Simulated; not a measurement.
**Structure map: energy, volume and gap of polymorphs**

Candidates compared on computed values. Relaxing one composition in several structure types shows which are competitive, which pressure would favour, and how volume and gap change with structure.

The yardstick is CdSe, zinc blende. The reference is the lowest phase computed, which need not be the stable form in nature.

Levels of theory: energy: PBE, total energy at 0 K with the change to a 700 eV cutoff added (comparable within one formula alone); volume per atom: PBE, relaxed cell; gap: PBE; bulk modulus: PBE, equation-of-state fit.

Definitions used: ΔE = E − E_ref; ΔV = V − V_ref; temperature scale ΔE/k_B = 11.605 K/meV × ΔE.

```tsv
crystal	E (eV/atom)	V (Å³/atom)	gap (eV)	B₀ (GPa)	ΔE (meV/atom)	ΔV (Å³/atom)	ΔE/k_B (K)
CdSe, tenorite type, C2/c	−6862.257	23.89	0.13	45.6	143.0	−5.85	1700
CdSe, PtS type, P4₂/mmc	−6862.091	30.82	0.00	35.3	309.0	1.08	3600
CdSe, zinc blende, reference	−6862.400	29.74	0.49	44.7	0.0	0.00	0
CdSe, NiAs type	−6862.227	23.94	0.00	59.4	173.0	−5.80	2000
```

Model phases, started by placing the elements on a structure type or from a typed cell, with no claim that they are known: CdSe, tenorite type, C2/c; CdSe, PtS type, P4₂/mmc; CdSe, NiAs type. Runs started from generated or typed cells of the structure named: CdSe, zinc blende. No gap (0.00) means none at this level, which can close a small real gap. Spin–orbit coupling is left out unless named; in separate runs it moves the gap by CdSe, zinc blende −0.12 eV (r²SCAN); no shift is given for CdSe, tenorite type, C2/c.

For CdSe, PtS type, P4₂/mmc, step by step:

1. ΔE = 1000 × (−6862.091 − (−6862.400)) = 309.0 meV/atom
2. ΔV = 30.82 − 29.74 = 1.08 Å³/atom
3. ΔE/k_B: 11.605 × 309.0 = 3600 K

Ranking by ΔE, lowest first: CdSe, zinc blende (0.0 ± 5.0), CdSe, tenorite type, C2/c (143.0 ± 5.0), CdSe, NiAs type (173.0 ± 5.0), CdSe, PtS type, P4₂/mmc (309.0 ± 5.0). The ± follows from allowances picked for this note (energy 0.004 eV/atom, 3 meV/atom on the figure itself), carried to first order and added in quadrature, each row's own inputs moving alone; ≈ joins neighbours closer than their two ± added in quadrature.

Pareto front for low ΔE and low volume per atom: CdSe, zinc blende (0.0, 29.74); CdSe, tenorite type, C2/c (143.0, 23.89). The reference is on the front.

Denser than the reference, so favoured by pressure; with fixed volumes the enthalpies cross at P ≈ 0.1602 ΔE/|ΔV|: CdSe, tenorite type, C2/c 0.1602 × 143.0/5.85 = 3.9 GPa, CdSe, NiAs type 0.1602 × 173.0/5.80 = 4.8 GPa. Each is against the reference alone, so another phase may come first, and differences in compressibility move them.

Vibrational free energy is left out, and phases that were not computed could lie lower. Rows are a sample of the computed phases of this formula. Limits of the draw: a spread of over 30 meV/atom, none over 0.9 eV/atom above the reference, within 8 meV/atom of the lowest or within 3 meV/atom of a neighbour. As a rule kept out of such tables: 4f compounds, open-shell compounds run without a Hubbard term, cells found unstable in the tests at hand, cells close to a higher symmetry, and runs set to a pressure or over 12 % in volume from the crystal's fullest run.
